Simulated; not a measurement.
Lu$_{2}$InGe$_{2}$, a known structure type with other elements, at an estimated volume

```
Lu In Ge
1.0
     7.12803    0.00000    0.00000
     0.00000    7.12803    0.00000
     0.00000    0.00000    4.08976
Lu In Ge
4 2 4
Direct
  0.17836 0.67836 0.50000
  0.32164 0.17836 0.50000
  0.82164 0.32164 0.50000
  0.67836 0.82164 0.50000
  0.00000 0.00000 0.00000
  0.50000 0.50000 0.00000
  0.37868 0.87868 0.00000
  0.12132 0.37868 0.00000
  0.62132 0.12132 0.00000
  0.87868 0.62132 0.00000
```

Method: PBE, no spin polarisation; PAW, plane waves to 420 eV, 4×4×6 Γ-centred mesh, gaussian occupations (width 0.0201 eV), atoms fixed.

**Question.** Metal or insulator?

**Answer.** It is a metal, with about 5 states/eV a cell as the mean within 0.25 eV of the Fermi level, mostly Lu d (47 %) and Ge p (19 %).

**Question.** How is the charge shared?

**Answer.** Bader charges in e: Lu +1.40, In -0.32, Ge -1.24. In the mean Lu gives up most and Ge takes most.

**Question.** Describe some of the short contacts.

**Answer.** Ge–Ge at 2.45 Å: least valence density 0.44 e/Å³ and ELF 0.55 there. In–Ge at 2.83 Å: least valence density 0.26 e/Å³ and ELF 0.37 there. Lu–Ge at 2.87 Å: least valence density 0.23 e/Å³ and ELF 0.20 there. Both are smooth PAW fields, read partly inside the augmentation spheres.

**Question.** Is it stable against the elements?

**Answer.** -0.57 eV an atom against the elements' usual phases (free molecules for gases, crystals otherwise, with no correction for O₂ or N₂), so it is bound against them; other compounds may still compete. Relaxing would lower it.

Origin: a known structure type with other elements, at an estimated volume, so it need not be a known compound.

The run behind this (10 atoms in its input) took 3.9 min of wall time on one thread (processor not recorded). The program was a development build.
